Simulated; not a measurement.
**Calculated ²⁰⁹Bi nuclear quadrupole resonance for Bi2S3**

Cell: a structure deposited in the COD (listed for 3.5 GPa), its atoms then relaxed with PBE in this cell.

```cif
data_Bi2S3
_symmetry_space_group_name_H-M 'Pnma'
_symmetry_Int_Tables_number 62
_cell_length_a 10.9070
_cell_length_b 3.9191
_cell_length_c 10.8220
_cell_angle_alpha 90.000
_cell_angle_beta 90.000
_cell_angle_gamma 90.000
loop_
_atom_site_label
_atom_site_type_symbol
_atom_site_symmetry_multiplicity
_atom_site_Wyckoff_symbol
_atom_site_fract_x
_atom_site_fract_y
_atom_site_fract_z
Bi1 Bi 4 c 0.9991 0.2500 0.6761
Bi5 Bi 4 c 0.3281 0.2500 0.4701
S9 S 4 c 0.0510 0.2500 0.1295
S13 S 4 c 0.3764 0.2500 0.0578
S17 S 4 c 0.2212 0.2500 0.8013
```

One atom of each set is listed.

Level of theory: DFT, r2SCAN, plane waves and PAW, scalar-relativistic, 500 eV cutoff, Γ-centred 3×7×3 k-points, Fermi–Dirac smearing 0.02 eV.

²⁰⁹Bi: I = 9/2, Q = -516.0 mb (year-2017 value). Static lattice, zero field.

(1) At which frequencies do the ²⁰⁹Bi NQR lines lie?

Results:

(1) For I = 9/2 and η = 0 the lines are |C_Q|/24 times 1, 2, 3 and 4; η shifts the lowest up most.

```tsv
site	atoms	V_zz (10²¹ V/m²)	C_Q (MHz)	η	line frequencies (MHz)
Bi1	4	0.58	-7.25	0.13	0.346, 0.592, 0.904, 1.21
Bi5	4	-14.57	182	0.11	8.29, 14.9, 22.7, 30.3
```

Spin–orbit coupling is left out, which by the program's warning shifts gradients at and beside heavy atoms such as Bi by some per cent, and by up to a factor of two. Newer work puts Q(²⁰⁹Bi) near −420 mb, which would lower these couplings by about a fifth.

The run took 2.2 min of wall time (4.3 min of CPU time) and 2.2 GiB at its peak, on 2 threads of Intel Xeon Processor @ 2.50GHz (Skylake/Cascade Lake) (x86_64; 62 cores open to the job, memory cap 5.0 GiB, no GPU), a shared host with a load of 0.7 a core.
